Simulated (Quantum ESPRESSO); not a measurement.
# Band energies of ZnO

```xyz
2
Lattice="0.0000 2.2716 2.2716 2.2716 0.0000 2.2716 2.2716 2.2716 0.0000" Properties=species:S:1:pos:R:3 pbc="T T T"
O      1.1358     1.1358     1.1358
Zn     0.0000     0.0000     0.0000
```

PBEsol (Quantum ESPRESSO, PseudoDojo norm-conserving, 84 Ry, no spin-orbit coupling); path ΓXWKΓLUWLK,UX; energies in eV from the valence-band maximum.

```
k (1/Å)  point  band 9  band 10  band 11  band 12  band 13  band 14  band 15  band 16
-------  -----  ------  -------  -------  -------  -------  -------  -------  -------
0.00         Γ   -4.52    -4.52     0.00     0.00     0.00     0.67    13.46    13.46
0.32             -4.56    -4.50    -0.91    -0.26    -0.26     1.93    12.43    13.44
0.74             -4.67    -4.43    -2.06    -1.19    -1.19     4.06    10.21    12.85
1.06             -4.63    -4.38    -2.84    -1.94    -1.94     4.98     9.23    11.53
1.38         X   -4.51    -4.36    -3.28    -2.29    -2.29     5.16     9.03    11.22
1.50             -4.48    -4.37    -3.32    -2.33    -2.27     5.26     9.03    11.20
1.84             -4.47    -4.17    -3.66    -2.86    -2.17     6.52     9.04    11.02
2.07         W   -4.52    -4.00    -3.76    -3.09    -2.15     7.15     9.05    10.97
2.32             -4.53    -4.06    -3.99    -2.85    -1.97     6.87     8.82    10.59
2.56         K   -4.45    -4.27    -4.09    -2.73    -1.75     6.59     8.64    10.53
2.67             -4.63    -4.47    -3.97    -2.73    -1.55     7.07     8.27    10.31
3.09             -4.57    -4.40    -3.12    -2.03    -0.76     5.62     9.52    10.27
3.40             -4.58    -4.47    -2.16    -1.04    -0.32     3.62    10.77    11.81
3.82             -4.53    -4.52    -0.62    -0.12    -0.03     1.37    12.85    13.40
4.03         Γ   -4.52    -4.52     0.00     0.00     0.00     0.67    13.46    13.46
4.13             -4.52    -4.52    -0.22    -0.01    -0.01     0.90    13.29    13.48
4.53             -4.53    -4.53    -1.88    -0.30    -0.30     2.79    10.87    13.65
4.83             -4.49    -4.49    -3.18    -0.61    -0.61     4.30     9.09    13.42
5.23         L   -4.43    -4.43    -4.17    -0.82    -0.82     5.49     7.89    13.14
5.55             -4.44    -4.38    -4.17    -1.43    -1.02     6.29     7.78    11.74
5.97             -4.46    -4.41    -4.05    -2.67    -1.63     6.86     8.41    10.43
6.08         U   -4.45    -4.27    -4.09    -2.73    -1.75     6.59     8.64    10.53
6.27             -4.52    -4.08    -4.06    -2.80    -1.91     6.79     8.76    10.56
6.56         W   -4.52    -4.00    -3.76    -3.09    -2.15     7.15     9.05    10.97
6.66             -4.54    -4.03    -3.83    -3.01    -2.09     7.17     8.97    10.67
6.96             -4.57    -4.25    -4.10    -2.29    -1.53     7.34     7.86    10.62
7.35             -4.44    -4.40    -4.17    -1.07    -0.90     5.83     7.85    12.45
7.54         L   -4.43    -4.43    -4.17    -0.82    -0.82     5.49     7.89    13.14
7.63             -4.43    -4.42    -4.17    -0.87    -0.84     5.56     7.88    12.98
7.97             -4.45    -4.37    -4.15    -1.79    -1.16     6.75     7.72    11.19
8.22             -4.46    -4.43    -4.06    -2.56    -1.54     6.99     8.21    10.45
8.39         K   -4.45    -4.27    -4.09    -2.73    -1.75     6.59     8.64    10.53
8.39         U   -4.45    -4.27    -4.09    -2.73    -1.75     6.59     8.64    10.53
8.49             -4.42    -4.25    -3.88    -2.69    -1.93     6.16     8.87    10.77
8.88         X   -4.51    -4.36    -3.28    -2.29    -2.29     5.16     9.03    11.22
```

The PBEsol gap is direct, 0.67 eV at Γ.

Geometry relaxed with PBEsol.

This is not the ordinary phase of the substance.
